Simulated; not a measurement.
CaO (rock salt), relaxed with PBE (plane waves, PAW): a = b = c = 4.831 Å, α = β = γ = 90.00°.

| Item | Result |
|---|---|
| gap (eV) | 3.66 |
| ΔH_f (eV/atom) | -2.93 |
| B₀ by P(V) fit (GPa) | 105 |
| electron conductivity mass (mₑ) | 0.57 |

Q: The same phase is relaxed and computed with r²SCAN in the same code. What are the cell and these values now?

A: a = b = c = 4.7948 Å, α = β = γ = 90.00°.

- gap (eV): 4.20
- ΔH_f (eV/atom): -3.20
- B₀ by P(V) fit (GPa): 117
- electron conductivity mass (mₑ): 0.56

All cells were relaxed under the symmetry of their starts (and spin orders); stability against distortions was not tested throughout.

Potentials: the later of the program's two PAW sets.

The program is a plane-wave DFT code.

Formation energies count from the lowest solids of the elements computed at the same level, not from gases.
